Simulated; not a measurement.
A run. Input:

Input:
```yaml
crystal:
  lattice:
    - [0.0, 2.00865, 2.00865]
    - [2.00865, 0.0, 2.00865]
    - [2.00865, 2.00865, 0.0]
  atoms:
    - { symbol: Li, position: [0.0, 0.0, 0.0] }
    - { symbol: F, position: [0.5, 0.5, 0.5] }
kpoints:
  mp_grid: { grid: [10, 10, 10] }
basis: { xc_grid: 2 }
hamiltonian:
  xc: pbe
  pseudopotentials: { kind: paw }
scf:
  occupations: { method: gaussian, width: 0.05 }
relax:
  f_tol: 0.02
  max_steps: 150
  cell: {}
output: { eigenvalues: true }
```

Output (shortened):

```
Pseudopotential: Li, paw, valence charge 3
Pseudopotential: F, paw, valence charge 7
Functional definition: PBE
Crystal: 2 atoms, lattice volume = 16.208 Å³
Basis set: ecut = 420 eV, 331 PW (Γ), exchange–correlation on 40×40×40 points (8 copies of the dense FFT grid, shifted against one another)
Bands: 9, of which v1, the nominal top of the filled ones, is band 5 counted from 1 (4 counted from 0)
Symmetry: 48 space group operations
Space group: Fm-3m (ITA 225), of the structure as read, at distance tolerance 2.5e-5 Å
k-points: 47 of 1000
SCF 1 converged in 6 iterations: F = -1016.165665 eV  dr2 = 4.91e-8
relax step   1: F+E_penalty+E_count = -1016.16566458 eV  Δ(F+E_penalty+E_count) = +0.000e0 eV  max|allowed force component| = 0.0 eV/Å  Δτ_max = 0.0000 Å  P = +2.734 GPa  Ω = 16.208 Å³  (6 SCF iters, dr2 threshold 1.00e-7 eV, accepted)
Crystal: 2 atoms, lattice volume = 16.393 Å³
SCF 2 converged in 4 iterations: F = -1016.167461 eV  dr2 = 1.80e-8
relax step   2: F+E_penalty+E_count = -1016.16746100 eV  Δ(F+E_penalty+E_count) = -1.796e-3 eV  max|allowed force component| = 0.0 eV/Å  Δτ_max = 0.0000 Å  P = +1.762 GPa  Ω = 16.393 Å³  energy of the carried Pulay correction = -7.900e-4 eV  (4 SCF iters, dr2 …
Crystal: 2 atoms, lattice volume = 16.738 Å³
SCF 3 converged in 4 iterations: F = -1016.167919 eV  dr2 = 6.16e-8
relax step   3: F+E_penalty+E_count = -1016.16791868 eV  Δ(F+E_penalty+E_count) = -4.577e-4 eV  max|allowed force component| = 0.0 eV/Å  Δτ_max = 0.0000 Å  P = +0.036 GPa  Ω = 16.738 Å³  energy of the carried Pulay correction = -2.244e-3 eV  (4 SCF iters, dr2 …
Crystal: 2 atoms, lattice volume = 16.738 Å³
SCF 4 converged in 6 iterations: F = -1016.170586 eV  dr2 = 1.71e-12
relax step   4: F+E_penalty+E_count = -1016.17058579 eV  Δ(F+E_penalty+E_count) = -2.667e-3 eV  max|allowed force component| = 0.0 eV/Å  Δτ_max = 0.0000 Å  P = +0.372 GPa  Ω = 16.738 Å³  stress off target by 3.72e-1 GPa  SCF on the basis re-selected at this …
Crystal: 2 atoms, lattice volume = 16.814 Å³
SCF 5 converged in 4 iterations: F = -1016.170358 eV  dr2 = 4.83e-9
relax step   5: F+E_penalty+E_count = -1016.17035765 eV  Δ(F+E_penalty+E_count) = +2.281e-4 eV  max|allowed force component| = 0.0 eV/Å  Δτ_max = 0.0000 Å  P = +0.045 GPa  Ω = 16.814 Å³  energy of the carried Pulay correction = -3.268e-4 eV  (4 SCF iters, dr2 …
Crystal: 2 atoms, lattice volume = 16.814 Å³
SCF 6 converged in 5 iterations: F = -1016.170700 eV  dr2 = 3.31e-12
relax step   6: F+E_penalty+E_count = -1016.17070008 eV  Δ(F+E_penalty+E_count) = -3.424e-4 eV  max|allowed force component| = 0.0 eV/Å  Δτ_max = 0.0000 Å  P = +0.062 GPa  Ω = 16.814 Å³  stress off target by 6.22e-2 GPa  SCF on the basis re-selected at this …
Crystal: 2 atoms, lattice volume = 16.828 Å³
SCF 7 converged in 4 iterations: F = -1016.170646 eV  dr2 = 2.57e-9
relax step   7: F+E_penalty+E_count = -1016.17064643 eV  Δ(F+E_penalty+E_count) = +5.365e-5 eV  max|allowed force component| = 0.0 eV/Å  Δτ_max = 0.0000 Å  P = +0.007 GPa  Ω = 16.828 Å³  energy of the carried Pulay correction = -5.654e-5 eV  (4 SCF iters, dr2 …
Crystal: 2 atoms, lattice volume = 16.828 Å³
SCF 8 converged in 5 iterations: F = -1016.170869 eV  dr2 = 1.43e-12
relax step   8: F+E_penalty+E_count = -1016.17086943 eV  Δ(F+E_penalty+E_count) = -2.230e-4 eV  max|allowed force component| = 0.0 eV/Å  Δτ_max = 0.0000 Å  P = +0.011 GPa  Ω = 16.828 Å³  stress off target by 1.09e-2 GPa  SCF on the basis re-selected at this …
SCF converged after 5 iterations
Stability not checked: this state was not tested for a lower state beside it, because too few of the mixer's solves of this state at the end of the SCF gave a …
Free energy (F): -1016.170869 eV
Harris-Foulkes:  -1016.170869 eV  (|F-HF|=3.30e-12)
Internal energy: -1016.170869 eV  (E = F + TS)
E sigma→0 (E₀):  -1016.170869 eV
Fermi energy:    5.180537 eV
--- Per-component energies (eV) ---
  E_band       = -119.798153
  E_kinetic    = 230.227198
  E_local      = -649.440430  (includes V_loc(G=0)·N_el)
  E_nonlocal   = 40.324024
  E_hartree    = 227.883026
  E_xc         = -91.735766
  E_vxc        = -117.662559  (∫ρ·V_xc dr)
  E_paw        = -221.753904  (= ΣΔE_a)
  E_vpaw       = -79.014692  (= ΣTr[D̂ρ^β])
  E_aug_tail   = 0.002240  (compensation charges beyond the density's cutoff)
  E_ewald      = -551.677257
  E_smearing   =  0.000000  (= −TS)
  E_closure    = 0.000000  (closes the sum)
  Σ components = -1016.170869   (vs F -1016.170869, Δ=0.00e0)
--- Forces (eV/Å), atoms counted from 1 ---
  atom   1  Li     0.00000000     0.00000000     0.00000000
  atom   2  F      0.00000000     0.00000000     0.00000000
  max |Σ_I F_I| component: 0.0 eV/Å
--- Stress (GPa, compression-positive) ---
        0.010914       0.000000       0.000000
        0.000000       0.010914       0.000000
        0.000000       0.000000       0.010914
  P = ⅓ Tr σ = 0.0109 GPa (0.109 kbar)
--- Band table (eV; the first three rows and the last of 47) ---
  k-point 0: bands = ["-40.1940", "-19.1240", "0.7646", "0.7646", "0.7646", "9.5961", "24.3317", "24.3317", "24.3317"]
  k-point 1: bands = ["-40.1892", "-19.0872", "0.4857", "0.7429", "0.7429", "9.8898", "21.7742", "23.1476", "23.1476"]
  k-point 2: bands = ["-40.1764", "-18.9886", "-0.1804", "0.6874", "0.6874", "10.5530", "19.3344", "21.6963", "21.6963"]
  k-point 46: bands = ["-40.1287", "-18.4923", "-1.5055", "-0.9158", "-0.0202", "15.4578", "15.8100", "17.9225", "19.7254"]
--- Relaxed structure (5 steps of the walk, 5 accepted, 3 SCFs on fresh bases) ---
  F+E_penalty+E_count = -1016.17086943 eV   max|allowed force component| = 0.0 eV/Å   (the final SCF, on the basis selected at the relaxed cell)
  cell:  # Å, volume = 16.8276 Å³
    - [0.0, 2.0339051027457242, 2.0339051027457242]
    - [2.0339051027457242, 0.0, 2.0339051027457242]
    - [2.0339051027457242, 2.0339051027457242, 0.0]
  atoms:
    - { symbol: Li, position: [0.0, 0.0, 0.0] }
    - { symbol: F, position: [0.5, 0.5, 0.5] }
```

Cost: about 6 core-seconds (a rough figure) on shared cores.

Symmetry was held in the PBE relaxation.

Potentials: the later of the program's two PAW sets.

The program is a plane-wave DFT code.
